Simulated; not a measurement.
Data:

GeSe:
```xyz
8
Lattice="11.0148 0.0000 0.0000 0.0000 3.7902 0.0000 0.0000 0.0000 4.5893" Properties=species:S:1:pos:R:3 pbc="T T T"
Ge     1.3817     0.9475     0.5403
Ge     9.6331     2.8426     4.0490
Ge     4.1257     2.8426     2.8349
Ge     6.8892     0.9475     1.7543
Se     9.3757     0.9475     2.3521
Se     1.6392     2.8426     2.2371
Se     7.1466     2.8426     0.0575
Se     3.8683     0.9475     4.5317
```

This is the r²SCAN+D4-relaxed structure. Cartesian axes are those of the cell as given.

**Question.** All from r²SCAN+D4 in a plane-wave PAW code, unless another level is named. Predict the Hill bulk and shear moduli.

**Answer.** 26.5 and 18.6 GPa.

**Question.** Give the highest zone-centre frequency (without LO–TO term).

**Answer.** 237 cm⁻¹.

**Question.** Give the elastic constants (relaxed ions, GPa).

**Answer.** C11 = 42.9, C22 = 89.7, C33 = 34.8, C12 = 9.6, C13 = 7.8, C23 = 33.8, C44 = 36.2, C55 = 14.9, C66 = 15.2.

Space group Pnma. The cell was relaxed with r²SCAN+D4 under the symmetry of its start.

Potentials: the earlier of the program's two PAW sets. The files were generated under PBE; for other functionals the program regenerates the frozen cores, and for LDA and PBEsol the local potential too.
